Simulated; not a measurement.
Input:

As:
```xyz
2
Lattice="0.0000 3.0010 3.0010 3.0010 0.0000 3.0010 3.0010 3.0010 0.0000" Properties=species:S:1:pos:R:3 pbc="T T T"
As     0.0000     0.0000     0.0000
As     1.5005     1.5005     1.5005
```

This is the PBEsol-relaxed structure.

All from PBEsol (plane waves, PAW), unless another level is named. Estimate the highest zone-centre frequency.

202 cm⁻¹.

What about the bulk modulus (Birch–Murnaghan fit)?

50.3 GPa.

Predict the elastic constants (relaxed ions, GPa).

C11 = 38.4, C12 = 58.8, C44 = -35.1.

Space group Fd-3m (diamond). The start of the workflow was typed in or built on a structure type; neither database checked (COD, Materials Project) lists it. It is not the phase usual at ambient conditions (space group No. 166). The cell was relaxed with PBEsol under the symmetry of its start. At this level the phase is mechanically unstable. As this level gives no gap, shear constants depend on the k-mesh and smearing (Fermi–Dirac, 0.1 eV here). As this level gives no gap, phonon frequencies hold no LO–TO term and depend on the k-mesh and smearing (Fermi–Dirac, 0.1 eV here).

Potentials: the earlier of the program's two PAW sets. The files were generated under PBE; for other functionals the program regenerates the frozen cores, and for LDA and PBEsol the local potential too.
